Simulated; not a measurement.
Input:

Input:
```yaml
crystal:
  lattice:
    - [7.7088664259, 0.0, 0.0]
    - [0.0, 7.7088664259, 0.0]
    - [0.0, 0.0, 4.4558812439]
  atoms:
    - { symbol: La, position: [0.3191673049, 0.8191673049, 0.5] }
    - { symbol: La, position: [0.6808326951, 0.1808326951, 0.5] }
    - { symbol: La, position: [0.1808326951, 0.3191673049, 0.5] }
    - { symbol: La, position: [0.8191673049, 0.6808326951, 0.5] }
    - { symbol: In, position: [0.0, 0.0, 0.0] }
    - { symbol: In, position: [0.5, 0.5, 0.0] }
    - { symbol: Ge, position: [0.3844263053, 0.1155736947, 0.0] }
    - { symbol: Ge, position: [0.6155736947, 0.8844263053, 0.0] }
    - { symbol: Ge, position: [0.8844263053, 0.3844263053, 0.0] }
    - { symbol: Ge, position: [0.1155736947, 0.6155736947, 0.0] }
kpoints:
  mp_grid: { grid: [6, 6, 9] }
hamiltonian:
  xc: r2scan
  pseudopotentials: { paw: { folder: ./paw }, kind: paw }
scf:
  occupations: { method: gaussian, width: 0.05 }
relax:
  f_tol: 0.01
  max_steps: 60
  cell: { stress_tol: 0.008 }
output: { eigenvalues: true }
```

Output (shortened):

```
Pseudopotential: La, paw, valence charge 11
Pseudopotential: In, paw, valence charge 13
Pseudopotential: Ge, paw, valence charge 14
Functional definition: r2SCAN
Crystal: 10 atoms, lattice volume = 264.798 Å³
Basis set: ecut = 500 eV, 6781 PW (Γ), exchange–correlation on 240×240×144 points (64 copies of the dense FFT grid, shifted against one another)
Bands: 76, of which v1, the nominal top of the filled ones, is band 63 counted from 1 (62 counted from 0)
Symmetry: 16 space group operations
Space group: P4/mbm (ITA 127), of the structure as read, at distance tolerance 6.4e-5 Å
k-points: 50 of 324
SCF iter   1: F=—  HF=-53504.744114 eV  |F-HF|=—  |Δ(HF+E_count)|=         —  Δρ=3.56e-2  dr2=6.75e0  dr2_τ=4.73e-2  ethr=3.10e-3  ⟨swp⟩=7.3  Hψ=16273  notcnv=0  defer=10
preconditioner: auto → Kerker (q_TF=auto, 2.411 Å⁻¹)
SCF iter   2: F=—  HF=-53503.888780 eV  |F-HF|=—  |Δ(HF+E_count)|=   8.55e-1  Δρ=2.08e-2  dr2=2.13e0  dr2_τ=8.03e-3  ethr=3.10e-3  ⟨swp⟩=4.7  Hψ=8129  notcnv=0  defer=366
SCF iter   3: F=—  HF=-53503.624646 eV  |F-HF|=—  |Δ(HF+E_count)|=   2.64e-1  Δρ=6.56e-3  dr2=2.54e-1  dr2_τ=2.46e-3  ethr=1.69e-3  ⟨swp⟩=4.6  Hψ=7019  notcnv=0  defer=367
SCF iter   4: F=—  HF=-53503.563278 eV  |F-HF|=—  |Δ(HF+E_count)|=   6.14e-2  Δρ=2.62e-3  dr2=3.35e-2  dr2_τ=3.49e-4  ethr=2.02e-4  ⟨swp⟩=4.0  Hψ=7894  notcnv=0  defer=376
SCF iter   5: F=—  HF=-53503.565261 eV  |F-HF|=—  |Δ(HF+E_count)|=   1.98e-3  Δρ=1.01e-3  dr2=4.51e-3  dr2_τ=6.02e-5  ethr=2.66e-5  ⟨swp⟩=2.4  Hψ=6713  notcnv=0  defer=378
SCF iter   6: F=—  HF=-53503.566528 eV  |F-HF|=—  |Δ(HF+E_count)|=   1.27e-3  Δρ=2.88e-4  dr2=3.88e-4  dr2_τ=2.59e-6  ethr=3.58e-6  ⟨swp⟩=2.0  Hψ=6523  notcnv=0  defer=378
SCF iter   7: F=—  HF=-53503.566738 eV  |F-HF|=—  |Δ(HF+E_count)|=   2.10e-4  Δρ=9.69e-5  dr2=4.50e-5  dr2_τ=7.54e-7  ethr=3.08e-7  ⟨swp⟩=3.0  Hψ=7394  notcnv=0  defer=378
SCF iter   8: F=—  HF=-53503.566737 eV  |F-HF|=—  |Δ(HF+E_count)|=   9.10e-7  Δρ=3.33e-5  dr2=5.45e-6  dr2_τ=5.30e-8  ethr=3.57e-8  ⟨swp⟩=2.3  Hψ=6923  notcnv=0  defer=378
SCF iter  10: F=-53503.566738 eV  HF=-53503.566738 eV  |F-HF|=1.39e-8  |Δ(HF+E_count)|=   1.61e-7  Δρ=2.60e-6  dr2=2.27e-8  dr2_τ=2.76e-10  ethr=7.94e-11  ⟨swp⟩=19.5  Hψ=23313  notcnv=0
SCF 1 converged in 10 iterations: F = -53503.566738 eV  dr2 = 2.27e-8
relax step   1: F+E_penalty+E_count = -53503.56673844 eV  Δ(F+E_penalty+E_count) = +0.000e0 eV  max|allowed force component| = 5.731e-3 eV/Å  Δτ_max = 0.0000 Å  P = -0.024 GPa  Ω = 264.798 Å³  (10 SCF iters, dr2 threshold 1.00e-7 eV, accepted)
Crystal: 10 atoms, lattice volume = 264.660 Å³
iter 1 solved again at ethr=6.01e-9 eV; its pass at ethr=3.10e-3 eV (dr2=7.57e-6 eV) is discarded
SCF iter   1: F=—  HF=-53503.566727 eV  |F-HF|=—  |Δ(HF+E_count)|=         —  Δρ=5.13e-5  dr2=6.34e-6  dr2_τ=1.38e-5  ethr=6.01e-9  ⟨swp⟩=3.2  Hψ=22367  notcnv=0
preconditioner: auto → Kerker (q_TF=auto, 2.411 Å⁻¹)
SCF iter   2: F=—  HF=-53503.566776 eV  |F-HF|=—  |Δ(HF+E_count)|=   4.98e-5  Δρ=3.28e-5  dr2=3.39e-6  dr2_τ=3.04e-8  ethr=5.03e-9  ⟨swp⟩=2.0  Hψ=6969  notcnv=0
SCF iter   3: F=—  HF=-53503.566776 eV  |F-HF|=—  |Δ(HF+E_count)|=   3.04e-7  Δρ=6.80e-6  dr2=2.73e-7  dr2_τ=9.06e-9  ethr=2.69e-9  ⟨swp⟩=2.0  Hψ=4649  notcnv=0
SCF iter   4: F=—  HF=-53503.566776 eV  |F-HF|=—  |Δ(HF+E_count)|=   4.94e-8  Δρ=3.24e-6  dr2=3.62e-8  dr2_τ=4.78e-10  ethr=2.17e-10  ⟨swp⟩=2.0  Hψ=6950  notcnv=0
SCF iter   5: F=—  HF=-53503.566776 eV  |F-HF|=—  |Δ(HF+E_count)|=   8.72e-9  Δρ=1.53e-6  dr2=9.20e-9  dr2_τ=1.11e-10  ethr=2.87e-11  ⟨swp⟩=2.0  Hψ=6826  notcnv=0
SCF iter   6: F=-53503.566776 eV  HF=-53503.566776 eV  |F-HF|=3.93e-10  |Δ(HF+E_count)|=  1.46e-10  Δρ=5.62e-7  dr2=1.05e-9  dr2_τ=1.42e-11  ethr=3.22e-12  ⟨swp⟩=9.4  Hψ=19767  notcnv=0
SCF 2 converged in 6 iterations: F = -53503.566776 eV  dr2 = 1.05e-9
relax step   2: F+E_penalty+E_count = -53503.56677607 eV  Δ(F+E_penalty+E_count) = -3.763e-5 eV  max|allowed force component| = 1.774e-3 eV/Å  Δτ_max = 0.0007 Å  P = +0.019 GPa  Ω = 264.660 Å³  energy of the carried Pulay correction = +1.581e-5 eV  (6 SCF …
Crystal: 10 atoms, lattice volume = 264.739 Å³
iter 1 solved again at ethr=1.75e-9 eV; its pass at ethr=3.10e-3 eV (dr2=2.20e-6 eV) is discarded
SCF iter   1: F=—  HF=-53503.566766 eV  |F-HF|=—  |Δ(HF+E_count)|=         —  Δρ=2.13e-5  dr2=2.39e-6  dr2_τ=1.83e-6  ethr=1.75e-9  ⟨swp⟩=2.4  Hψ=19079  notcnv=0
preconditioner: auto → Kerker (q_TF=auto, 2.411 Å⁻¹)
SCF iter   2: F=—  HF=-53503.566774 eV  |F-HF|=—  |Δ(HF+E_count)|=   7.96e-6  Δρ=1.30e-5  dr2=9.60e-7  dr2_τ=5.91e-9  ethr=1.75e-9  ⟨swp⟩=2.0  Hψ=6964  notcnv=0
SCF iter   3: F=—  HF=-53503.566773 eV  |F-HF|=—  |Δ(HF+E_count)|=   1.81e-7  Δρ=3.89e-6  dr2=1.06e-7  dr2_τ=1.80e-9  ethr=7.62e-10  ⟨swp⟩=2.0  Hψ=4518  notcnv=0
SCF iter   4: F=—  HF=-53503.566773 eV  |F-HF|=—  |Δ(HF+E_count)|=   1.41e-8  Δρ=1.67e-6  dr2=7.09e-9  dr2_τ=2.05e-10  ethr=8.38e-11  ⟨swp⟩=2.0  Hψ=6775  notcnv=0
SCF iter   5: F=—  HF=-53503.566773 eV  |F-HF|=—  |Δ(HF+E_count)|=   1.62e-9  Δρ=8.31e-7  dr2=2.13e-9  dr2_τ=3.68e-11  ethr=1.26e-12  ⟨swp⟩=5.0  Hψ=16445  notcnv=0
SCF iter   6: F=-53503.566773 eV  HF=-53503.566773 eV  |F-HF|=8.73e-11  |Δ(HF+E_count)|=  8.59e-10  Δρ=2.61e-7  dr2=2.14e-10  dr2_τ=2.49e-12  ethr=1.26e-12  ⟨swp⟩=4.3  Hψ=13522  notcnv=0
SCF 3 converged in 6 iterations: F = -53503.566773 eV  dr2 = 2.14e-10
relax step   3: F+E_penalty+E_count = -53503.56677346 eV  Δ(F+E_penalty+E_count) = +2.609e-6 eV  max|allowed force component| = 3.166e-4 eV/Å  Δτ_max = 0.0002 Å  P = +0.000 GPa  Ω = 264.739 Å³  energy of the carried Pulay correction = +6.930e-6 eV  (6 SCF …
Crystal: 10 atoms, lattice volume = 264.739 Å³
iter 1 solved again at ethr=5.37e-8 eV; its pass at ethr=3.10e-3 eV (dr2=6.77e-5 eV) is discarded
SCF iter   1: F=—  HF=-53503.566791 eV  |F-HF|=—  |Δ(HF+E_count)|=         —  Δρ=6.32e-7  dr2=4.38e-10  dr2_τ=2.35e-10  ethr=5.37e-8  ⟨swp⟩=4.2  Hψ=28503  notcnv=0
preconditioner: auto → Kerker (q_TF=auto, 2.411 Å⁻¹)
SCF iter   2: F=—  HF=-53503.566767 eV  |F-HF|=—  |Δ(HF+E_count)|=   2.48e-5  Δρ=3.64e-7  dr2=2.05e-10  dr2_τ=2.22e-11  ethr=1.00e-12  ⟨swp⟩=4.1  Hψ=12315  notcnv=0
SCF iter   3: F=—  HF=-53503.566767 eV  |F-HF|=—  |Δ(HF+E_count)|=  5.82e-11  Δρ=2.51e-7  dr2=1.05e-10  dr2_τ=8.62e-12  ethr=1.00e-12  ⟨swp⟩=1.0  Hψ=3800  notcnv=0
SCF iter   4: F=—  HF=-53503.566767 eV  |F-HF|=—  |Δ(HF+E_count)|=  7.28e-11  Δρ=6.76e-8  dr2=1.57e-11  dr2_τ=1.11e-12  ethr=1.00e-12  ⟨swp⟩=1.0  Hψ=3800  notcnv=0
SCF iter   5: F=—  HF=-53503.566767 eV  |F-HF|=—  |Δ(HF+E_count)|=  2.18e-11  Δρ=4.08e-8  dr2=3.89e-12  dr2_τ=1.34e-13  ethr=1.00e-12  ⟨swp⟩=1.0  Hψ=3800  notcnv=0
SCF iter   6: F=-53503.566767 eV  HF=-53503.566767 eV  |F-HF|=1.46e-11  |Δ(HF+E_count)|=  1.46e-11  Δρ=1.48e-8  dr2=6.33e-13  dr2_τ=3.60e-14  ethr=1.00e-12  ⟨swp⟩=11.0  Hψ=18753  notcnv=0
SCF 4 converged in 6 iterations: F = -53503.566767 eV  dr2 = 6.33e-13
relax step   4: F+E_penalty+E_count = -53503.56676673 eV  Δ(F+E_penalty+E_count) = +6.727e-6 eV  max|allowed force component| = 3.161e-4 eV/Å  Δτ_max = 0.0000 Å  P = +0.000 GPa  Ω = 264.739 Å³  stress off target by 6.09e-4 GPa  SCF on the basis re-selected at …
basis re-selected at this cell: Δ(F+E_penalty+E_count) = +6.727e-6 eV, ΔP =  0.000 GPa vs the last step
the relaxation is at rest under the 16 symmetry operations that the run kept from its start: a minimum is not shown …
SCF converged after 6 iterations
Stability not checked: this state was not tested for a lower state beside it, because too few of the mixer's solves of this state at the end of the SCF gave a …
Free energy (F): -53503.566767 eV
Harris-Foulkes:  -53503.566767 eV  (|F-HF|=1.46e-11)
Internal energy: -53503.559612 eV  (E = F + TS)
E sigma→0 (E₀):  -53503.563189 eV
Entropy (-TS):   -0.007155 eV (-0.716 meV/atom)
Fermi energy:    11.309401 eV
--- Per-component energies (eV) ---
  E_band       = -674.408306
  E_kinetic    = 1547.798118
  E_local      = -12294.129564  (includes V_loc(G=0)·N_el)
  E_nonlocal   = 1864.885004
  E_hartree    = 5652.763467
  E_xc         = -1069.904534
  E_vxc        = -1096.229077  (∫ρ·V_xc dr)
  E_paw        = -38321.232798  (= ΣΔE_a)
  E_vpaw       = -2061.550830  (= ΣTr[D̂ρ^β])
  E_aug_tail   = -0.000176  (compensation charges beyond the density's cutoff)
  E_vtau       = 59.291260  (kinetic-family band-sum trace: ∫τ·v_τ [+ j·A + Jᵃ·Aᵃ] dr)
  E_ewald      = -10881.600077
  E_core_change = -2.139051  (= ΣΔE_core)
  E_smearing   = -0.007155  (= −TS)
  E_closure    =  0.000000  (closes the sum)
  Σ components = -53503.566767   (vs F -53503.566767, Δ=0.00e0)
  [band-id]    e_kinetic+e_local+e_nonlocal+2·e_hartree+e_vxc+e_vpaw+e_augmentation_tail+e_vtau = -674.408332   (vs E_band -674.408306, Δ=-2.57e-5)
--- Forces (eV/Å), atoms counted from 1 ---
  atom   1  La     0.00024477     0.00024477     0.00000000
  atom   2  La    -0.00024477    -0.00024477     0.00000000
  atom   3  La    -0.00024477     0.00024477     0.00000000
  atom   4  La     0.00024477    -0.00024477     0.00000000
  atom   5  In     0.00000000     0.00000000     0.00000000
  atom   6  In     0.00000000     0.00000000     0.00000000
  atom   7  Ge     0.00031611    -0.00031611     0.00000000
  atom   8  Ge    -0.00031611     0.00031611     0.00000000
  atom   9  Ge     0.00031611     0.00031611     0.00000000
  atom  10  Ge    -0.00031611    -0.00031611     0.00000000
  max |Σ_I F_I| component: 6.94e-18 eV/Å
--- Stress (GPa, compression-positive) ---
       -0.000070       0.000000       0.000000
        0.000000      -0.000070       0.000000
        0.000000       0.000000       0.000609
  P = ⅓ Tr σ = 0.0002 GPa (0.002 kbar)
--- Band table (eV; the first three rows and the last of 50) ---
  k-point 0: bands = ["-22.6363", "-22.5815", "-22.5815", "-22.5681", "-13.4566", "-13.4554", "-13.3912", "-13.3912", "-13.3452", "-13.3417", "-13.3099", "-13.3095", "-13.2966", "-13.2966", "-13.2905", "-13.2905", "-13.2778", "-13.2775", "-13.2772", …
  k-point 1: bands = ["-22.6349", "-22.5804", "-22.5804", "-22.5670", "-13.4567", "-13.4554", "-13.3913", "-13.3913", "-13.3445", "-13.3422", "-13.3099", "-13.3095", "-13.2966", "-13.2966", "-13.2902", "-13.2902", "-13.2780", "-13.2773", "-13.2771", …
  k-point 2: bands = ["-22.6313", "-22.5776", "-22.5776", "-22.5643", "-13.4571", "-13.4553", "-13.3916", "-13.3916", "-13.3435", "-13.3426", "-13.3098", "-13.3094", "-13.2967", "-13.2967", "-13.2895", "-13.2895", "-13.2786", "-13.2776", "-13.2761", …
  k-point 49: bands = ["-22.5919", "-22.5919", "-22.5727", "-22.5727", "-13.4564", "-13.4564", "-13.3926", "-13.3926", "-13.3426", "-13.3426", "-13.3092", "-13.3092", "-13.2969", "-13.2969", "-13.2887", "-13.2887", "-13.2790", "-13.2790", "-13.2742", …
--- Relaxed structure (3 steps of the walk, 3 accepted, 1 SCFs on fresh bases) ---
  F+E_penalty+E_count = -53503.56676673 eV   max|allowed force component| = 3.161e-4 eV/Å   (the final SCF, on the basis selected at the relaxed cell)
  cell:  # Å, volume = 264.7391 Å³
    - [7.709954072332469, 0.0, 0.0]
    - [0.0, 7.709954072332469, 0.0]
    - [0.0, 0.0, 4.453633502699992]
  atoms:
    - { symbol: La, position: [0.3191297186028798, 0.8191297186028798, 0.5] }
    - { symbol: La, position: [0.6808702813971201, 0.1808702813971202, 0.5] }
    - { symbol: La, position: [0.1808702813971202, 0.3191297186028798, 0.5] }
    - { symbol: La, position: [0.8191297186028798, 0.6808702813971201, 0.5] }
    - { symbol: In, position: [0.0, 0.0, 0.0] }
    - { symbol: In, position: [0.5, 0.5, 0.0] }
    - { symbol: Ge, position: [0.38451013598207057, 0.11548986401792943, 0.0] }
    - { symbol: Ge, position: [0.6154898640179295, 0.8845101359820705, 0.0] }
    - { symbol: Ge, position: [0.8845101359820705, 0.38451013598207057, 0.0] }
    - { symbol: Ge, position: [0.11548986401792943, 0.6154898640179295, 0.0] }
```

Cost: around 12 core-minutes (rough) on shared cores.

The workflow started from a Materials Project entry (that database holds measured and hypothetical structures alike); the Crystallography Open Database copy checked does not list it. Its standing as an ambient phase is unchecked. The r²SCAN relaxation kept the symmetry of its start; whether a distortion lowers the energy is not shown. Spin–orbit coupling is left out wherever it is not named.

Potentials: the earlier of the program's two PAW sets. The files were generated under PBE; for other functionals the program regenerates the frozen cores, and for LDA and PBEsol the local potential too.

The program is a plane-wave DFT code.
